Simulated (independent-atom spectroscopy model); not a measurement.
Model calculation of the refractive index n = 1 − δ + i β from Henke atomic scattering factors, independent atoms; the tables cover 30 eV to 30 keV.

The intended calculation: Ti₂N₂O, density 4.112 g/cm³, photon energy 1253.6 eV.

Problem. The run returned δ = 5.166e-05 and β = 9.405e-06. What was wrong with the input?

Solution. The density was typed ten times too small, and δ and β scale with it. The sound input gives δ = 5.166e-04 and β = 9.405e-05. The typed input was:

```yaml
formula: Ti2N2O
density: 0.4112   # g/cm3
photon_energy: 1253.6   # eV
```
